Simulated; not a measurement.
**Structures of Si₂Sn: which is lowest?**

Plane-wave DFT with scalar-relativistic PAW potentials, cutoff 420 eV, Γ-centred meshes chosen by cell and gap, Gaussian smearing with energies taken to zero width. Every cell was relaxed (cell and atoms) in a run of its own, within the symmetry of its start. Functional: PBEsol.

Relaxed structures (starts from databases or built by putting these elements on another compound's sites):
A. Cmcm, 6 atoms in the computed cell, a = 3.565 Å, b = 18.890 Å, c = 3.514 Å; sites (symmetry × multiplicity) Sn m2m × 4, Si m2m × 4 + m2m × 4; start: built
B. I4_1/amd, 6 atoms in the computed cell, a = 4.988 Å, c = 9.249 Å; sites (symmetry × multiplicity) Sn -4m2 × 4, Si 2mm. × 8; start: built
C. P6_3/mmc, 6 atoms in the computed cell, a = 4.836 Å, c = 5.586 Å; sites (symmetry × multiplicity) Si -3m. × 2 + -6m2 × 2, Sn -6m2 × 2; start: built
D. Fm-3m, 3 atoms in the computed cell, a = 6.467 Å; sites (symmetry × multiplicity) Si -43m × 8, Sn m-3m × 4; start: built

Q: Rank them by energy. Could pressure change the order?

A:
| structure | group | E − E(lowest) (meV/atom) | V (Å³/atom) | gap on mesh (eV) |
| --- | --- | --- | --- | --- |
| B | I4_1/amd | 0.0 | 19.17 | 0.00 |
| A | Cmcm | 107 | 19.72 | 0.00 |
| C | P6_3/mmc | 278 | 18.86 | 0.00 |
| D | Fm-3m | 492 | 22.54 | 0.00 |

B is lowest, 107 meV/atom under A. The two lowest differ in volume by under 3 %, too little for a first-order estimate of what pressure does to that pair (other pairs aren't weighed here); with rigid cells even 3 % in favour of the higher one would need about 30 GPa. Other structures may lie lower than all of these, and vibrations aren't counted.

Time and hardware: 4 timed runs behind this (PBEsol cell relaxation; inputs of 3 to 6 atoms) took 16 s to 4.3 min of wall time each, on 1 to 2 threads of Arm Neoverse V1. Launch command of the longest: `dft run input.yaml --threads 1 --pin off --max-ram 2560MiB --backend cpu --events-out ev --progress --plain --runs-dir out`. The hosts were shared, and the program was a development build.
